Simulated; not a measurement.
IrW (CsCl type, Pm-3m) at seven volumes, the unnamed program at the PBEsol level (PAW), scaled uniformly. One row is withheld.

```tsv
V (Å³/atom)	P (GPa)
13.840	38.37
14.296	23.41
14.752	10.74
15.208	0.00
15.665	?
16.121	-16.78
16.577	-23.28
```

Fit the shown pressures and predict the withheld one.

P = (3/2)B₀(x^(7/2) − x^(5/2))[1 + (3/4)(B′ − 4)(x − 1)] with x = (V₀/V)^(2/3). Least squares on the six rows gives V₀ = 15.209 Å³/atom, B₀ = 328 GPa, B′ = 4.53. At V = 15.665, x = 0.9805 and P = -9.06 GPa. The run itself gave -9.09 GPa.

The start of the workflow was typed in or built on a structure type; neither database checked (COD, Materials Project) lists it. COD files the formula under space group No. 51, so this cell is another polymorph or a model. Whether it is the stable phase at ambient conditions was not checked. The PBEsol relaxation kept the symmetry of its start. At this level the phase is dynamically unstable (imaginary phonons). The run is not spin-polarised. Its formation energy is positive at this level, so the cell may be metastable or incomplete. Spin–orbit coupling is left out wherever it is not named.

Potentials: the earlier of the program's two PAW sets. The files were generated under PBE; for other functionals the program regenerates the frozen cores, and for LDA and PBEsol the local potential too.
